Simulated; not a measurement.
Relaxed hypothetical SnO2 (space group P4_2/nmc):

```
CELL_PARAMETERS angstrom
      7.18541     0.00000     0.00000
      3.59271     3.59271     0.00000
      0.00000     0.00000     5.53234
ATOMIC_POSITIONS crystal
  Sn 0.00000 0.00000 0.00000
  Sn 0.50000 0.00000 0.00000
  Sn 0.00000 0.50000 0.50000
  Sn 0.50000 0.50000 0.50000
  O  0.75000 0.50000 0.17682
  O  0.25000 0.50000 0.17682
  O  0.75000 0.50000 0.67682
  O  0.25000 0.50000 0.67682
  O  0.25000 0.00000 0.32318
  O  0.75000 0.00000 0.32318
  O  0.25000 0.00000 0.82318
  O  0.75000 0.00000 0.82318
```

A phonon eigenvector at M = (0.5, 0.5, 0.0) is frozen into this cell: atom i moves by Q times the vector below, so Q is the largest atomic displacement, in Å. The cell is held. It is one choice among 2 degenerate patterns. (q is in reciprocal vectors of the primitive cell; the cell shown is doubled to hold the pattern.)

```json
[
 {"atom": "Sn1", "x": "0.000", "y": "0.000", "z": "0.492"},
 {"atom": "Sn2", "x": "0.000", "y": "0.000", "z": "-0.492"},
 {"atom": "Sn3", "x": "0.000", "y": "0.000", "z": "-0.592"},
 {"atom": "Sn4", "x": "0.000", "y": "0.000", "z": "0.592"},
 {"atom": "O5", "x": "0.921", "y": "0.389", "z": "0.000"},
 {"atom": "O6", "x": "-0.921", "y": "-0.389", "z": "0.000"},
 {"atom": "O7", "x": "0.468", "y": "0.765", "z": "0.000"},
 {"atom": "O8", "x": "-0.468", "y": "-0.765", "z": "0.000"},
 {"atom": "O9", "x": "-0.765", "y": "-0.468", "z": "0.000"},
 {"atom": "O10", "x": "0.765", "y": "0.468", "z": "0.000"},
 {"atom": "O11", "x": "-0.389", "y": "-0.921", "z": "0.000"},
 {"atom": "O12", "x": "0.389", "y": "0.921", "z": "0.000"}
]
```

The numbers are results of PBE (plane waves to 420 eV, PAW, scalar-relativistic), not measurements. k mesh 9×9×6 (Γ-centred), Fermi-Dirac smearing 0.05 eV. E stands for the smeared free energy. SnO2 was placed on the given prototype; in this space group it isn't among the measured cells at hand, so it is a hypothetical phase, unless it forms under other conditions; the measured ambient cells at hand have space group No. 136. SnO2 was relaxed with its symmetry unable to fall. ΔE is measured from the undisplaced structure.

Task: Predict the ΔE (eV/cell) at Q (Å) = -0.440, -0.330, 0.330, 0.440, 0.550, 0.660.

Result: 
```csv
Q (Å),ΔE (eV/cell)
-0.440,-0.518
-0.330,-0.627
0.330,-0.627
0.440,-0.518
0.550,0.396
0.660,2.761
```

(A displaced cell: forces are minus the slopes of the energy, force constants its curvatures, and phonons follow from these.)
